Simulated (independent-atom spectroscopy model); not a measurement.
**Angle-resolved photoemission from 19 nm SrTiO₃ on Si**

Calculated: angle-resolved photoelectron peak ratio of a uniform film on a substrate, with effective attenuation lengths from TPP-2M inelastic mean free paths (nominal band gaps) corrected for elastic scattering by the single-scattering albedo, Dirac-Hartree-Slater cross sections, magic-angle geometry in the dipole approximation. Angles are from the surface normal. Film SrTiO₃ (4.7 g/cm³) on Si (2.33 g/cm³), photon energy 9251.7 eV, peaks Ti 1s (film) and Si 1s (substrate).

Attenuation lengths: 6.03 nm for the film peak in the film, 9.76 nm for the substrate peak in the film and 12.1 nm in the substrate.

The ratio is R = R∞·[1 − exp(−d/(L_f cos θ))]/exp(−d/(L_s cos θ)), with L_f and L_s the first two lengths and R∞ = 0.8305 the ratio of the bulk signals, which holds the third.

```tsv
emission angle (°)	film/substrate ratio
0	5.57
10	5.75
20	6.36
30	7.66
40	10.4
45	12.9
50	17.0
55	24.6
```
